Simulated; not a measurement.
hypothetical I (space group Fmmm)

```
I
1.0
    0.00000     2.28523     8.01362
    2.24719     0.00000     8.01362
    2.24719     2.28523     0.00000
I
2
Direct
  0.13398   0.13398   0.86602
  0.86602   0.86602   0.13398
```

The slice is a (001) plane (indices of the conventional cell) through the point (0.134, 0.134, 0.866) (fractional), spanned by u = [1 -1 -1] and v = [1 -1 1] in vectors of this cell: u (4.49 Å) and v (4.57 Å, at 90° to u). It covers one period; positions are fractions (u, v).

Method: r2SCAN+rVV10 (plane waves to 500 eV, PAW, scalar-relativistic). k mesh 15×15×15. These are valence fields of a PAW run, semicore shells included where kept as valence: close to a nucleus they are smooth pseudo fields. I was placed on the black-P prototype; in this space group it isn't among the measured cells at hand, so it is a hypothetical phase, unless it forms under other conditions; the measured ambient cells at hand have space group No. 64. I was relaxed with its symmetry unable to fall. Spin-orbit coupling is left out, though I is heavy. The relaxation of I began in Cmce and ended in this group.

**Question.** What is the valence density on the shortest I–I line in this plane (3.21 Å), at its midpoint?

**Answer.** 0.22 e/Å³.

**Question.** What is the ELF at the midpoint of the shortest I–I line in this plane (3.21 Å)?

**Answer.** 0.4.

**Question.** Sketch the valence electron density on this plane as a map.

**Answer.** 
```
|9998755433211000000112334557899|
|9998654432211000000112234456899|
|8887654432211100001112234456788|
|7766544332211111111112233445667|
|6655444332221111111122233444556|
|5544443322222222222222223344445|
|4444333322222333333222223333444|
|3333332222333333333333222233333|
|3332222223334444444433322222233|
|2222222233344455554443332222222|
|1111222233445556655544332222111|
|1111122334455677776554433221111|
|0001122334456788887654433221100|
|0001122334567899998765433221100|
|0000122344568999999865443221000|
|0000122344568999999865443221000|
|0000122344568999999865443221000|
|0001122334567899998765433221000|
|0001122334456788887654433221100|
|1111122334455677776554433221111|
|1111222233445556655544332222111|
|2222222233344455554443332222222|
|3332222223334444444433322222233|
|3333332222333333333333222233333|
|4444333322222333333222223333444|
|5544443322222222222222223344445|
|6655444332221111111122233444556|
|7766544332211111111112233445667|
|8887654432211100001112234456788|
|9998654432211000000112234456899|
|9998755433211000000112334557899|
|9998765433211000000112334567899|
```
Scale: ten equal steps from -1.43 (start of '0') to 1.28 (end of '9'), in the order '0123456789'. Values: log₁₀ of the valence density in e/Å³. The map has 31 points along u (one character each, u = 0 at the left) and 32 along v (v = 0 in the bottom row). The scale is logarithmic, as a density can span decades between atoms and voids.
